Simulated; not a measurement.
5 guesses for NdTeCl and where they end

Method: DFT PBE, scalar-relativistic, plane waves, PAW, and for the lanthanide a 4f-in-core norm-conserving potential. Settings: cutoff 660 eV, Γ-centred meshes spaced at most about 0.3 Å⁻¹, and about 0.25 Å⁻¹ or finer for metals (2π included), Gaussian smearing. No spin polarisation in the final relaxations.

Each guess was relaxed in cell and atoms at zero pressure, within the symmetry of its start. These are static total energies at zero pressure. Coordination counts Cl or Te atoms around Nd (for each partner element, those within 1.25 times its shortest distance or 1.15 times the sum of covalent radii, where it is the nearest in units of that sum or under 1.3; a plus sign parts groups by distance over the sum of covalent radii).

| guess | made from | start group | V start (Å³/atom) | end group | V end (Å³/atom) | coordination at the end | gap on mesh (eV) | E over the lowest end (meV/atom) |
| --- | --- | --- | --- | --- | --- | --- | --- | --- |
| 1 | BaCuGe type | P-6m2 | 34.7 | P-6m2 | 27.3 | Nd 12 | 0 | 719 |
| 2 | LiHPd type | P4/mmm | 27.3 | ? | ? | ? | ? | ? |
| 3 | HoCoC type | P4_2/mmc | 28.4 | P4_2/mmc | 33.7 | Nd 4+8 | 0 | 1465 |
| 4 | random cell | P4mm | 36.0 | P4/mmm | 36.6 | Nd 6 | 0.43 | 0 |
| 5 | SmNiSb type | P6_3/mmc | 29.8 | P6_3/mmc | 28.0 | Nd 12 | 0 | 754 |

Guess 2 as it starts:

```
Nd Te Cl
1.0
     3.87532    0.00000    0.00000
     0.00000    3.87532    0.00000
     0.00000    0.00000    5.44367
Nd Te Cl
1 1 1
Cartesian
  1.9377 1.9377 2.7218
  0.0000 0.0000 0.0000
  1.9377 1.9377 0.0000
```

**Question.** Fill in the missing row: what does this guess relax into, and where does it rank?

**Answer.** It ends in space group P4/mmm (No. 123), with a = 4.836 Å, c = 5.093 Å, 39.7 Å³/atom and no gap. It lies 1.30 eV/atom over the lowest end, above guess 5 and below guess 3. Counting Cl or Te atoms around Nd, this end has Nd 2+8 and the lowest (guess 4) has Nd 6.

```
Nd Te Cl
1.0
     4.83571    0.00000    0.00000
     0.00000    4.83571    0.00000
     0.00000    0.00000    5.09317
Nd Te Cl
1 1 1
Direct
  0.50000 0.50000 0.50000
  0.00000 0.00000 0.00000
  0.50000 0.50000 0.00000
```

Energies over the elements count from the elements' standard structures at the same level (Cl₂ as a molecule), with no fitted energy shifts.

**Question.** Is the lowest end bound against the elements?

**Answer.** Yes: its formation energy is −1.736 eV/atom. Whether it is stable depends on the other phases of the system, which aren't compared here.

These runs have no spin–orbit coupling, which can matter for Te. Kohn–Sham gaps at this level usually fall short of measured ones. The missing spin–orbit coupling can work the other way here. The reference form of Te is held partly by dispersion forces, which this level lacks. Cells relaxed within their symmetry can be saddle points. A lower structure may well exist outside this small set. Some types were kept out of the candidates beforehand, so the set may lack a known form.

The lanthanide is trivalent by construction, without f bands, f moments or other valences. The reference runs of the other elements, and any phases without the lanthanide, used 420 eV, which shifts energies against them by under 10 meV/atom. The lanthanide's reference is the lowest of its hcp, dhcp and fcc cells.

Time and hardware: 5 of the runs behind this (PBE cell relaxation; inputs of 3 to 6 atoms) took 42 s to 3.7 min of wall time each (median 77 s), on one thread of Intel Xeon 6975P-C (Granite Rapids). Launch command: `dft run input.yaml --threads 1 --pin off --max-ram 2560MiB --backend cpu --events-out ev --progress --plain --runs-dir out`. The hosts were shared, and the program was a development build.
